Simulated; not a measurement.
Formation energy of ThMnSi (BaPtSb-type structure)

The computed numbers are results of PBEsol, scalar-relativistic (collinear spin) in a plane-wave PAW code at 420 eV, Γ-centred 8×8×8 mesh, 0.05 eV Gaussian smearing. The datasets are the program's generated set soft_2.

The structure was built from a prototype; whether the compound forms in it isn't claimed.

The structure is hexagonal, space group P-6m2 (No. 187). The conventional cell has a = 4.084 Å, b = 4.084 Å, c = 4.016 Å, α = 90.00°, β = 90.00°, γ = 120.00°. Around Th (site symmetry -6m2) lie 6 Mn at 3.10 Å and 6 Si at 3.10 Å. Around Mn (site symmetry -6m2) lie 3 Si at 2.36 Å. Around Si (site symmetry -6m2) lie 3 Mn at 2.36 Å. (Neighbours are counted to 15 % beyond the shortest distance.)

The elements were computed in their standard states with the same datasets, cutoff and functional (metals past bismuth relaxed, though not below 94.5 % of their measured volumes, the rest of the way estimated from pressure and bulk modulus). The compound's run is ferromagnetic, with site spin moments Th -0.07; Mn 1.48 μB. Total energies depend on the potentials used, so only differences within one code and one set of settings carry meaning.

Energy of the relaxed cell (3 atoms, smearing extrapolated to zero): -17547.433 eV. Elements, in eV/atom: Th -13056.138, Mn -3868.825, Si -621.493.

Question: What is the formation energy?

Answer: [-17547.433 − (1 × -13056.138 + 1 × -3868.825 + 1 × -621.493)] / 3 = -0.33 eV/atom, or -31 kJ per mole of atoms.

The value is for 0 K, without zero-point energy. A negative value shows stability against the elements alone, not against other compounds or structures.

Scalar-relativistic only: spin–orbit splittings of the heavy atoms' levels are missing. The run wasn't fully tested for a lower electronic state. Site moments are of spin, integrated over atomic spheres. Only parallel moments were tried, so the real magnetic order may be another.

Time and hardware: 5 of the runs behind this (inputs of 3 atoms) took 16 to 25 s of wall time each (median 19 s), on 4 threads of Arm Neoverse V2. Launch command: `dft run input.yaml --threads 4 --pin off --max-ram 4096MiB --backend cpu --events-out ev --progress --plain --runs-dir out`. The hosts were shared, and the program was a development build.
